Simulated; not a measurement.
A starting guess for SnO2:

```
CELL_PARAMETERS angstrom
      3.60953     0.00000     0.00000
      0.00000     3.60953     0.00000
      0.00000     0.00000     5.19371
ATOMIC_POSITIONS crystal
  Sn 0.00000 0.00000 0.00000
  Sn 0.50000 0.50000 0.50000
  O  0.00000 0.50000 0.20330
  O  0.00000 0.50000 0.70330
  O  0.50000 0.00000 0.29670
  O  0.50000 0.00000 0.79670
```

Problem. What pressure and largest force component does DFT-PBE with PAW potentials find here?

Solution. 3.8 GPa and 0.34 eV/Å.

Problem. Cell and atoms are relaxed under the start's symmetry. What changes?

Solution. The volume grows by 5.5 % and the energy changes by -34 meV/atom; space group P4_2/nmc. Structure at the end of this first relaxation, on a coarse k-mesh:
```
CELL_PARAMETERS angstrom
      3.59277     0.00000     0.00000
      0.00000     3.59277     0.00000
      0.00000     0.00000     5.52947
ATOMIC_POSITIONS crystal
  Sn 0.00000 0.00000 0.00000
  Sn 0.50000 0.50000 0.50000
  O  0.00000 0.50000 0.17697
  O  0.00000 0.50000 0.67697
  O  0.50000 0.00000 0.32303
  O  0.50000 0.00000 0.82303
```

The cell is a constructed one: a structure type filled with these elements; neither database checked (COD, Materials Project) lists it. It is not the phase usual at ambient conditions (space group No. 136). The cell was relaxed with PBE under the symmetry of its start; its stability against distortions is not shown here. Spin–orbit coupling is left out wherever it is not named.

Potentials: the earlier of the program's two PAW sets.
